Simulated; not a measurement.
CdSiN2 in space group R-3m (No. 166; Cd on 3a, Si on 3b, N on 6c) under volume change, plane-wave PAW PBEsol, shape and atoms relaxed at each volume.

| V (Å³/atom) | E − E(relaxed) (meV/atom) | P (GPa) | gap on the k-mesh (eV) |
|---|---|---|---|
| 9.018 | 65.4 | 25.69 | 2.11 |
| 9.315 | (withheld) | (withheld) | (withheld) |
| 9.612 | (withheld) | (withheld) | (withheld) |
| 9.909 | 0.0 | 0.01 | 1.29 |
| 10.207 | 5.7 | -5.98 | 1.04 |
| 10.504 | 21.6 | -10.97 | 0.79 |
| 10.801 | 45.9 | -15.11 | 0.56 |

### Question
Fill in the missing entries.

### Answer

- 9.315, E − E(relaxed) (meV/atom): 27.3
- 9.315, P (GPa): 15.62
- 9.315, gap on the k-mesh (eV): 1.82
- 9.612, E − E(relaxed) (meV/atom): 6.4
- 9.612, P (GPa): 7.14
- 9.612, gap on the k-mesh (eV): 1.55

### Question
What does a third-order Birch–Murnaghan fit give for V₀, B₀ and B′?

### Answer
V₀ = 9.91 Å³/atom, B₀ = 217 GPa, B′ = 4.8.

### Question
How does the gap respond to pressure near equilibrium?

### Answer
dE_g/d ln V ≈ -8.6 eV, so dE_g/dP = −(dE_g/d ln V)/B₀ ≈ 40 meV/GPa (for the gap sampled on this mesh).

The start of the workflow was typed in or built on a structure type; neither database checked (COD, Materials Project) lists it. Whether it is the stable phase at ambient conditions was not checked. Symmetry was held in the PBEsol relaxation; its stability against distortions is not shown here. Spin–orbit coupling is left out wherever it is not named.

Potentials: the later of the program's two PAW sets.
